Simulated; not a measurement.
Clean, relaxed (100) surface of ScAl, space group Pm-3m (No. 221) (top face towards +c; atoms held fixed, by place in the list: 1, 2, 3):

```
CELL_PARAMETERS angstrom
3.37910 0.00000 0.00000
0.00000 3.37910 0.00000
0.00000 0.00000 25.44775
ATOMIC_POSITIONS crystal
Sc 0.50000 0.50000 0.33402
Al 0.00000 0.00000 0.40041
Sc 0.50000 0.50000 0.46680
Al 0.00000 0.00000 0.53355
Sc 0.50000 0.50000 0.60072
Al 0.00000 0.00000 0.66154
```

Level of theory: DFT PBE, scalar-relativistic, plane waves, PAW. Settings: cutoff 420 eV, Γ-centred mesh 9×9×1 on the computed 6-atom cell, Gaussian smearing of 0.10 eV; no spin polarisation. The cell repeats along c with a dipole correction in the vacuum.

Ge (atom) is adsorbed on the top face, one adsorbate per 11.4 Å², and relaxed from 3 starting sites (fractions of a and b). E_ads counts from the clean slab and the free adsorbate (spin-polarised where it has unpaired electrons); negative means bound. Heights count from the highest slab atom after relaxation. Δφ is the top face's. Δp counts per cell along +c. Bonded neighbours lie within 1.25 times the sum of covalent radii (1.35 for H) and, on that scale, within 12 % of the closest. With the adsorbate the cell is lengthened along c to keep the vacuum.

```
                           start ends at E_ads (eV) height (Å) shortest contact  Δφ (eV)  Δp (e·Å)
        top (Al) at (0.00, 0.00) (0.00, 0.00), 1 bonded neighbour (Al)       -2.75        2.53      Ge–Al 2.53 Å    +1.02    -0.064
  bridge (Al-Al) at (0.00, 0.50) (0.00, 0.50), 2 bonded neighbours (Al)       -3.43        1.94      Ge–Al 2.57 Å    +0.55    -0.032
hollow (over Sc) at (0.50, 0.50) (0.50, 0.50), 5 bonded neighbours (Al and Sc)       -3.83        1.25      Ge–Al 2.70 Å    +0.81    -0.048
```

Among the sites tried, the lowest end comes from the hollow (over Sc) at (0.50, 0.50) start; other sites may lie lower.

Each end is the local minimum or symmetric point that its start leads to.

The adsorbed runs have no spin polarisation, so weakly bound open-shell ends lie too high.

Wall-clock times, where recorded: PBE cell relaxation (2 atoms), 4.8 s on 2 threads; PBE relaxation (4 runs, 6 to 7 atoms), 21 s to 1.8 min each on one thread; PBE single point, 5.2 min on 4 threads. They ran on various AMD EPYC and Intel Xeon processors (where recorded). The times give a sense of scale, and aren't a controlled comparison. Some hosts were shared, and the program was a development build.
